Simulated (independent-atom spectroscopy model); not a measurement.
# X-ray reflectivity of Sn / WS₂ / TiO₂ / Si

Calculated: specular X-ray reflectivity by Parratt recursion with Névot-Croce roughness and Henke factors; no beam divergence or background; θ is the grazing angle of incidence, not 2θ. Photon energy 8047.8 eV; layers from the top.

```
layer  density (g/cm³)  thickness (nm)  roughness of its top (nm)
   Sn             6.76            14.2                       0.18
  WS₂             6.71            3.24                       0.44
 TiO₂             3.94            8.12                       0.53
   Si             2.33       substrate                       0.18
```

(θ (°), log₁₀ R): (0.090, -0.03), (0.130, -0.04), (0.170, -0.05), (0.210, -0.07), (0.250, -0.10), (0.290, -0.15), (0.330, -0.27), (0.370, -0.60), (0.410, -1.04), (0.450, -1.49), (0.490, -1.50), (0.530, -1.49), (0.570, -1.83), (0.610, -2.41), (0.650, -2.16), (0.690, -2.04), (0.730, -2.27), (0.770, -2.67), (0.810, -2.72), (0.850, -2.68), (0.890, -2.81), (0.930, -2.85), (0.970, -2.77), (1.010, -2.88), (1.050, -3.31), (1.090, -3.58), (1.130, -3.13), (1.170, -3.00), (1.210, -3.18), (1.250, -3.60), (1.290, -3.70), (1.330, -3.54), (1.370, -3.59), (1.410, -3.72), (1.450, -3.63), (1.490, -3.57), (1.530, -3.76), (1.570, -4.21), (1.610, -4.07), (1.650, -3.77), (1.690, -3.78), (1.730, -4.07), (1.770, -4.35), (1.810, -4.14), (1.850, -4.05), (1.890, -4.22), (1.930, -4.41), (1.970, -4.27), (2.010, -4.21), (2.050, -4.40)

The reflectivity stays below one half from 0.37° on. Away from its ends the grid shows 9 minima deeper than 0.02 in log₁₀ R, and log₁₀ R is -4.4 at 2.05°.
